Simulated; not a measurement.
Relaxed NaNbO3 (cubic perovskite):

```
CELL_PARAMETERS angstrom
      7.82910     0.00000     0.00000
      3.91455     3.91455     0.00000
      3.91455     0.00000     3.91455
ATOMIC_POSITIONS crystal
  Na 0.00000 0.00000 0.00000
  Na 0.50000 0.00000 0.00000
  Nb 0.75000 0.50000 0.50000
  Nb 0.25000 0.50000 0.50000
  O  0.00000 0.50000 0.00000
  O  0.50000 0.50000 0.00000
  O  0.50000 0.50000 0.50000
  O  0.00000 0.50000 0.50000
  O  0.00000 0.00000 0.50000
  O  0.50000 0.00000 0.50000
```

A phonon eigenvector at R = (0.5, 0.5, 0.5) is frozen into this cell: atom i moves by Q times the vector below, so Q is the largest atomic displacement, in Å. The cell is held. It is one choice among 3 degenerate patterns. (q is in reciprocal vectors of the primitive cell; the cell shown is doubled to hold the pattern.)

| atom | x | y | z |
|---|---|---|---|
| O5 | 0.000 | -1.000 | 0.000 |
| O6 | 0.000 | 1.000 | 0.000 |
| O9 | 0.000 | 0.000 | 1.000 |
| O10 | 0.000 | 0.000 | -1.000 |

Atoms not listed stay in place.

These are LDA (plane waves to 420 eV, PAW, scalar-relativistic) values and carry that method's errors. k mesh 9×9×9 (Γ-centred), Fermi-Dirac smearing 0.05 eV. E stands for the smeared free energy. NaNbO3 is run without spin polarisation. NaNbO3 was relaxed with its symmetry unable to fall. This is a high-temperature form of NaNbO3. ΔE is measured from the undisplaced structure.

| Q (Å) | ΔE (meV/cell) |
|---|---|
| -0.660 | 662 |
| -0.550 | 145 |
| -0.440 | -88 |
| -0.330 | -136 |
| -0.220 | withheld |
| -0.110 | -27 |
| 0.000 | 0 |
| 0.110 | -27 |
| 0.220 | withheld |
| 0.330 | -136 |
| 0.440 | -88 |
| 0.550 | 145 |
| 0.660 | 662 |

Q: Fit an even polynomial form (powers 2, 4, 6) to the given rows and predict ΔE at Q = 0.220.

A: Least squares on the 11 given rows: ΔE = (-2326)·Q² + (10300)·Q⁴ + (-3383)·Q⁶, in meV/cell with Q in Å; root-mean-square residual 0.5 meV/cell. At 0.220 the fit gives -89 meV/cell; the calculation gives -90 meV/cell, so the interpolation is off by 1 (+1.1 %). The quadratic term alone would give -113 meV/cell: it is negative, as the undisplaced cell is unstable along this move.

(A displaced cell: forces are minus the slopes of the energy, force constants its curvatures, and phonons follow from these.)
